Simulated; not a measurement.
A starting guess for C:

```yaml
crystal:
  lattice:
    - [2.10350, -4.33400, 0.00000]
    - [2.10350, 4.33400, 0.00000]
    - [0.00000, 0.00000, 2.48600]
  atoms:
    - { symbol: C, position: [0.41111, 0.22761, 0.00000] }
    - { symbol: C, position: [0.58889, 0.77239, 0.00000] }
    - { symbol: C, position: [0.22761, 0.41111, 0.00000] }
    - { symbol: C, position: [0.77239, 0.58889, 0.00000] }
    - { symbol: C, position: [0.01469, 0.35094, 0.50000] }
    - { symbol: C, position: [0.98531, 0.64906, 0.50000] }
    - { symbol: C, position: [0.35094, 0.01469, 0.50000] }
    - { symbol: C, position: [0.64906, 0.98531, 0.50000] }
```

**Question.** What pressure and largest force component does r²SCAN in a plane-wave PAW code find here?

**Answer.** 11.6 GPa and 1.14 eV/Å.

**Question.** Cell and atoms are relaxed under the start's symmetry. What changes?

**Answer.** The volume grows by 2.4 % and the energy changes by -19 meV/atom; space group Cmmm. Structure at the end of this relaxation, on a 6×6×10 k-mesh:
```yaml
crystal:
  lattice:
    - [2.12063, -4.36948, 0.00000]
    - [2.12063, 4.36948, 0.00000]
    - [0.00000, 0.00000, 2.50469]
  atoms:
    - { symbol: C, position: [0.40474, 0.22633, 0.00000] }
    - { symbol: C, position: [0.59526, 0.77367, 0.00000] }
    - { symbol: C, position: [0.22633, 0.40474, 0.00000] }
    - { symbol: C, position: [0.77367, 0.59526, 0.00000] }
    - { symbol: C, position: [0.01867, 0.35183, 0.50000] }
    - { symbol: C, position: [0.98133, 0.64817, 0.50000] }
    - { symbol: C, position: [0.35183, 0.01867, 0.50000] }
    - { symbol: C, position: [0.64817, 0.98133, 0.50000] }
```

The start of the workflow was typed in or built on a structure type; the Crystallography Open Database copy checked does not list it. It is not the phase usual at ambient conditions (space group No. 194, 227). Symmetry was held in the r²SCAN relaxation; whether a distortion lowers the energy is not shown.

Potentials: the earlier of the program's two PAW sets. The files were generated under PBE; for other functionals the program regenerates the frozen cores, and for LDA and PBEsol the local potential too.
